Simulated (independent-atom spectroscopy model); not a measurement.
## Electron backscattering and penetration of SrAl₂B₂O₇

Material: SrAl₂B₂O₇, density 2.75 g/cm³ (from a cell in the Crystallography Open Database). Monte Carlo simulation with 6000 electron tracks, free-atom Dirac elastic cross sections and the Joy-Luo stopping power; no straggling, secondaries or channelling.

Beam tilt 70° from the normal.

| beam (keV) | backscatter coefficient | mean exit energy / beam energy | depth holding 99 % of tracks (nm) | median deposition depth (nm) | radius holding 90 % of exits (nm) |
| --- | --- | --- | --- | --- | --- |
| 7 | 0.48 | 0.76 | 460 | 110 | 340 |
| 20 | 0.50 | 0.77 | 2800 | 670 | 2000 |
| 30 | 0.51 | 0.78 | 5600 | 1400 | 4000 |

Run: 1.2 s of CPU time on 1 thread of Intel(R) Xeon(R) Processor @ 2.60GHz (shared host), peak memory 0.87 GiB.
